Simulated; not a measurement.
# Sc₃Ti₄O: a first pass over candidate cells

These are results of DFT PBE, scalar-relativistic, plane waves, PAW, not measurements. Each cell gets a short relaxation within its symmetry: 420 eV, a coarse mesh through Γ, smearing of 0.2 eV, at most 16 steps to 0.08 eV/Å and 0.8 GPa. Magnetic atoms start with parallel moments. Energies are free energies per atom, good to about 0.1 eV/atom between metallic cells, end volumes are rough, and groups of ends are read at 0.1 Å.

The candidates are structure types from databases with the species swapped, cells proposed by chemical analogy and random cells on Wyckoff sites, with guessed sizes. Not shown: 5 further candidates, unfinished, in doubt or set aside.

| # | made from | sites | V start (Å³/atom) |
| --- | --- | --- | --- |
| 1 | Ca3CdO4 cell (P4/mmm) | Sc 2h, 1b; Ti 2g, 1c, 1d; O 1a | 12.5 |
| 2 | random sites (P4/mmm) | Sc 2g, 1d; Ti 4i; O 1b | 18.1 |
| 3 | Na3SbSe4 cell (I-43m) | Sc 6b; Ti 8c; O 2a | 15.6 |
| 4 | proposed by analogy (P-3m1) | Sc 2d, 1b; Ti 2d, 2d; O 1a | 14.5 |
| 5 | random sites (P6/mmm) | Sc 1b, 2c; Ti 4h; O 1a | 14.5 |
| 6 | random sites (P6/mmm) | Sc 2d, 1a; Ti 2c, 2e; O 1b | 16.5 |
| 7 | random sites (P6/mmm) | Sc 3g; Ti 3f, 1b; O 1a | 18.5 |
| 8 | KNa3H4 cell (Pm-3m) | Sc 3d; Ti 1a, 3c; O 1b | 15.8 |
| 9 | proposed by analogy (I4/mmm) | Sc 4e, 2a; Ti 4e, 4e; O 2b | 14.5 |
| 10 | TlCu4S3 cell (P4/mmm) | Sc 2h, 1a; Ti 4i; O 1b | 13.7 |
| 11 | proposed by analogy (P3m1) | Sc 1b, 1c, 1b; Ti 1c, 1a, 1b, 1c; O 1a | 14.5 |

Q: What does the screen give?

A: The lowest end has space group I4/mmm (No. 139) and 17.5 Å³/atom; only candidate 9 reaches it. The lowest start before relaxing, candidate 9, is that one. 2 other ends lie within 0.1 eV/atom of it, so the top isn't resolved yet.

```tsv
#	E start (eV/atom)	E end (eV/atom)	end group	V end (Å³/atom)	finished	same end as
9	0.25	0.00	I4/mmm	17.5	yes	-
11	0.35	0.01	P3m1	17.5	yes	-
4	0.37	0.09	P-3m1	17.9	yes	-
3	0.65	0.43	I-43m	18.5	yes	-
1	2.02	0.63	P4/mmm	18.1	stopped early	-
10	3.48	0.84	P4/mmm	19.3	stopped early	-
6	1.47	1.13	P6/mmm	20.8	yes	-
7	1.18	1.14	P6/mmm	18.7	yes	-
5	1.78	1.14	P6/mmm	19.1	yes	-
2	1.52	1.30	P4/mmm	23.5	yes	-
8	1.46	1.33	Pm-3m	19.0	yes	-
```

Energies count from the lowest end; groups are read at 0.1 Å. Cells stopped early, at the step cap or the time limit, are upper bounds. Ends are matched loosely, so a merged end can be a slightly distorted copy, and ends listed apart can be strained forms of one structure.

The starting moments died out in the four lowest ends; another start or a finer mesh might hold them. The runs shown took about 45 CPU minutes on Intel(R) Xeon(R) Platinum 8488C (Sapphire Rapids), a shared host. Some types were kept out of the candidates beforehand, so the set may lack a known form.
